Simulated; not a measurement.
The elements of this relaxed trial crystal are hidden behind letters.

```
lattice vectors (Å)
   4.7019   -5.7214    0.0000
   4.7019    5.7214    0.0000
   0.0000    0.0000    3.8429
fractional positions
X 0.1108 0.8892 0.2500
X 0.8892 0.1108 0.7500
X 0.1818 0.4230 0.2500
X 0.8182 0.5770 0.7500
X 0.4230 0.1818 0.7500
X 0.5770 0.8182 0.2500
Z 0.7138 0.2862 0.2500
Z 0.2862 0.7138 0.7500
```

These are results of DFT PBE, scalar-relativistic, plane waves, PAW, not measurements. The final run on the 8-atom cell used 420 eV, a Γ-centred 6×6×8 mesh, 0.10 eV smearing and no spin polarisation.

```
Space group                              : Cmcm (No. 63)
Conventional cell                        : a = 9.404 Å, b = 11.443 Å, c = 3.843 Å
Volume per atom                          : 25.84 Å³
Density                                  : 6.03 g/cm³
Energy over the elements                 : +0.07 eV/atom
Gap on the 6×6×8 mesh of the 8-atom cell : 0 eV (a metal)
```

Energies are uncorrected and count from the elements' standard states at the same level.

**Question.** X is a p-block element of period 5 and Z is a p-block element of period 3. Which elements are they?

**Answer.** X = In, Z = P, so the formula is In3P. Density times volume gives a mean mass of 6.03 × 25.84/1.6605 = 93.8 u per atom, and this set has 93.9 u. In on a site of symmetry m2m has 2 P at 2.78 Å and 2 In at 3.18 Å; In on a site of symmetry m has 2 P at 2.88 Å; P is surrounded by 6 In at 2.78–2.88 Å and 2 In at 3.42 Å. 

Symmetry constrained the relaxation, so the result can be a saddle point. Another cell of the same search, in R-3m, lies 103 meV/atom lower, so this cell isn't the stable form at this level.

Cost: 4 of the runs behind this (PBE cell relaxation; inputs of 4 to 8 atoms) took 26 s to 5.1 min of wall time each, on one thread of AMD EPYC 9R45 (Zen 5). Launch command: `dft run input.yaml --threads 1 --pin off --max-ram 2560MiB --backend cpu --events-out ev --progress --plain --runs-dir out`. The hosts were shared, and the program was a development build.
